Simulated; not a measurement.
## AuCu3-type RaIn3

The computed numbers are results of LDA, scalar-relativistic (no spin polarisation) in a plane-wave PAW code at 600 eV, Γ-centred 6×6×6 mesh, 0.05 eV Gaussian smearing; PAW files: the program's generated set soft_2.

```cif
data_structure
_symmetry_space_group_name_H-M 'Pm-3m'
_symmetry_Int_Tables_number 221
_cell_length_a 4.9696
_cell_length_b 4.9696
_cell_length_c 4.9696
_cell_angle_alpha 90.000
_cell_angle_beta 90.000
_cell_angle_gamma 90.000
_cell_volume 122.73
loop_
_atom_site_label
_atom_site_type_symbol
_atom_site_symmetry_multiplicity
_atom_site_Wyckoff_symbol
_atom_site_fract_x
_atom_site_fract_y
_atom_site_fract_z
_atom_site_occupancy
Ra1 Ra 1 a 0.00000 0.00000 0.00000 1
In1 In 3 c 0.00000 0.50000 0.50000 1
```

The structure was built from a prototype; whether the compound forms in it isn't claimed.

The cell above was scaled in volume, its shape and atoms being fixed by the lattice's symmetry. Energies are counted from the cell above.

Cell and atoms are those of this level's equilibrium.

| V (Å³/atom) | ΔE (meV/atom) | P (GPa) |
| --- | --- | --- |
| 29.46 | 6.4 | 1.7 |
| 30.07 | 1.6 | 0.8 |
| 30.68 | 0.0 | 0.0 |
| 31.30 | 1.3 | -0.7 |
| 31.91 | 5.1 | -1.3 |

Question: What do the points give for the equilibrium volume, the bulk modulus and its pressure derivative (third-order Birch–Murnaghan)?

Answer: V0 = 30.70 Å³/atom, B0 = 37 GPa, B0′ = 4.9.

B0·V0 = 37.3 GPa × 30.70 Å³ = 7.16 eV/atom sets the scale: near the minimum ΔE ≈ ½ B0 V0 x², with x = V/V0 − 1, and a pressure of 0.4 GPa squeezes the volume by about 1 %. At the ends of the curve: x = −4.1 % predicts 5.9 meV/atom and the run gives 6.4; x = +3.9 % predicts 5.5 meV/atom and the run gives 5.1. The curve is steeper than the parabola on the compressed side and flatter on the expanded side: the bulk modulus rises with pressure.

For elements this heavy, spin–orbit coupling would shift levels and gaps; it isn't included here. The run is a metal.

Timing: 5 of the runs behind this (LDA single point; inputs of 4 atoms) took 5.2 to 16 s of wall time each (median 5.4 s), on 4 threads (processor not recorded). The program was a development build.
